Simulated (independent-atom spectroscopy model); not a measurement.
**X-ray reflectivity of Bi₂Se₃ / ZrO₂ / GaP / SiO₂**

Simulated: specular X-ray reflectivity by Parratt recursion with Névot-Croce roughness and Henke factors; no beam divergence or background; θ is the grazing angle of incidence, not 2θ. Photon energy 8047.8 eV; layers from the top.

```csv
layer,density (g/cm³),thickness (nm),roughness of its top (nm)
Bi₂Se₃,6.75,39.9,0.55
ZrO₂,5.49,7.69,0.12
GaP,4.11,13.5,0.36
SiO₂,2.2,substrate,0.85
```

```
θ (°)  log₁₀ R
 0.07    -0.02
 0.09    -0.02
 0.11    -0.03
 0.13    -0.03
 0.15    -0.04
 0.17    -0.04
 0.19    -0.05
 0.21    -0.06
 0.23    -0.07
 0.25    -0.08
 0.27    -0.10
 0.29    -0.13
 0.31    -0.18
 0.33    -0.30
 0.35    -0.59
 0.37    -0.78
 0.39    -1.06
 0.41    -1.09
 0.43    -1.45
 0.45    -1.34
 0.47    -1.48
 0.49    -1.86
 0.51    -1.68
 0.53    -1.75
 0.55    -1.99
 0.57    -2.09
 0.59    -2.14
 0.61    -2.04
 0.63    -2.14
 0.65    -2.60
 0.67    -2.42
 0.69    -2.20
 0.71    -2.45
 0.73    -2.91
 0.75    -2.59
 0.77    -2.54
 0.79    -2.80
 0.81    -2.89
 0.83    -2.84
 0.85    -2.92
 0.87    -2.96
 0.89    -3.01
 0.91    -3.17
 0.93    -3.11
 0.95    -3.02
 0.97    -3.28
 0.99    -3.57
 1.01    -3.18
 1.03    -3.10
 1.05    -3.46
 1.07    -3.87
 1.09    -3.42
 1.11    -3.31
 1.13    -3.51
 1.15    -3.82
 1.17    -3.86
 1.19    -3.69
 1.21    -3.57
 1.23    -3.67
 1.25    -4.09
```

The reflectivity stays below one half from 0.35° on. Away from its ends the grid shows 10 minima deeper than 0.02 in log₁₀ R, and log₁₀ R is -4.1 at 1.25°. Above the critical angle this step would barely resolve the fastest fringes.
